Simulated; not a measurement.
A distorted cell of YSF (space group P4/nmm):

```
YSF
1.0
    3.68011     0.00000     0.00000
    0.00000     3.68011     0.00000
    0.00000     0.00000     6.64564
Y S F
2 2 2
Direct
  0.00000   0.50000   0.22715
  0.50000   0.00000   0.77285
  0.00000   0.50000   0.64371
  0.50000   0.00000   0.35629
  0.00000   0.00000   0.00000
  0.50000   0.50000   0.00000
```

The numbers are results of r2SCAN (plane waves to 500 eV, PAW, scalar-relativistic), not measurements. k mesh 9×9×5 (Γ-centred), Fermi-Dirac smearing 0.05 eV. The energy includes the smearing's −TS. Stress and pressure are positive under compression. This structure of YSF comes from the Materials Project and wasn't matched to a measured cell, so whether it has been observed is unchecked. YSF is run without spin polarisation. YSF was relaxed with its symmetry unable to fall.

Task: What is the stress tensor (GPa)?

Result: 
```
   10.6      0.0      0.0
    0.0     10.6      0.0
    0.0      0.0     10.3
```
The pressure, a third of the trace, is 10.5 GPa.

Task: It is the relaxed cell scaled evenly to V/V₀ = 0.925, atoms relaxed where free. What is its energy relative to the relaxed cell?

Result: 37.2 meV/atom.

(A scan under strain: stresses follow from slopes of the energy per volume, elastic moduli from its curvatures.)
